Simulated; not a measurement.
## RaH3 (BiF3-type structure)

Method: LDA, scalar-relativistic; no spin polarisation; PAW, 600 eV, 8×8×8 k-mesh, Gaussian smearing of 0.05 eV; PAW files: the program's generated set soft_2.

Space group Fm-3m (No. 225). a = 6.373 Å, b = 6.373 Å, c = 6.373 Å, α = 90.00°, β = 90.00°, γ = 90.00°
```json
{"atom": "Ra", "site": "4a", "symmetry": "m-3m", "x": "0.0000", "y": "0.0000", "z": "0.0000"}
{"atom": "H", "site": "4b", "symmetry": "m-3m", "x": "0.5000", "y": "0.0000", "z": "0.0000"}
{"atom": "H", "site": "8c", "symmetry": "-43m", "x": "0.2500", "y": "0.7500", "z": "0.7500"}
```

This is a trial structure made by placing the elements on a prototype's sites, so it needn't be the stable form.

The pressure at this geometry is -3.8 GPa.

Which orbitals carry the states at the Fermi level, and how many states are there?

Within 0.1 eV of it: H 1s 94 % (shares among the projected shells). The density of states at the Fermi level is about 1.9 states/eV per cell, averaged over 0.3 eV.

Density of states (tetrahedra, averaged over 0.5 eV; states/eV per cell of 4 atoms; energy in eV from the Fermi level; projections on Löwdin-orthogonalised atomic orbitals, summed over sites):

```tsv
E	total	H 1s	Ra 7s	Ra 6p
-4.10	0.02	0.01	0.01	0.00
-3.60	0.13	0.06	0.05	0.01
-3.10	0.24	0.12	0.09	0.02
-2.60	0.42	0.22	0.14	0.04
-2.10	0.91	0.57	0.24	0.07
-1.60	1.77	1.35	0.26	0.09
-1.10	3.01	2.66	0.06	0.13
-0.60	2.06	1.85	0.01	0.09
-0.10	2.03	1.78	0.02	0.10
0.40	0.91	0.83	0.01	0.01
0.90	0.34	0.32	0.00	0.00
1.40	0.15	0.15	0.00	0.00
1.90	0.01	0.01	0.00	0.00
2.40	0.00	0.00	0.00	0.00
2.90	0.00	0.00	0.00	0.00
3.40	0.00	0.00	0.00	0.00
3.90	0.00	0.00	0.00	0.00
```

The calculation's cell holds 23 valence electrons, an odd number. Without magnetic order each band takes two, so one stays part-filled and the crystal must be a metal. A formal count (Ra²⁺, H⁻) falls 1 electron a formula unit short of closing the anions' shells, so the anion bands keep holes, which fits the metal found.

Scalar-relativistic only: spin–orbit splittings of the heavy atoms' levels are missing. Spin polarisation wasn't tried.

The LDA single point behind this (4 atoms in its input) took 6.8 s on 4 threads (processor not recorded). The program was a development build.
